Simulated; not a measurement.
Zr:
```xyz
1
Lattice="-1.7880 1.7880 1.7880 1.7880 -1.7880 1.7880 1.7880 1.7880 -1.7880" Properties=species:S:1:pos:R:3 pbc="T T T"
Zr     0.0000     0.0000     0.0000
```

Relaxed with r²SCAN+D4. Special points in fractions of this cell's reciprocal vectors: Γ (0.000, 0.000, 0.000); H (0.500, -0.500, 0.500); N (0.000, 0.000, 0.500); P (0.250, 0.250, 0.250).

**Question.** List the band energies nearest the Fermi level at these points for r²SCAN+D4 (plane waves, PAW).

**Answer.** In eV from the Fermi level; about four levels below and three above (degenerate sets whole), none deeper than 8.9 eV; points with the same levels are listed once.

```json
[
 {"k": "Γ", "below": "-5.73", "above": "1.32 1.32 1.32"},
 {"k": "H", "below": "-2.80 -2.80", "above": "6.02 6.02 6.02"},
 {"k": "N", "below": "-2.97 -0.64", "above": "1.57 3.93 4.62"},
 {"k": "P", "below": "-0.59 -0.59 -0.59", "above": "4.75 4.75 8.35"}
]
```

Space group Im-3m (bcc (W type)). This is a known high-temperature phase of the composition, computed here at zero pressure and temperature. The r²SCAN+D4 relaxation kept the symmetry of its start. At this level the phase is mechanically unstable. The run is not spin-polarised. The pairwise dispersion correction was not fitted to metals. Scalar-relativistic: spin–orbit coupling is off unless named, which matters more the heavier the elements.

Potentials: the later of the program's two PAW sets.
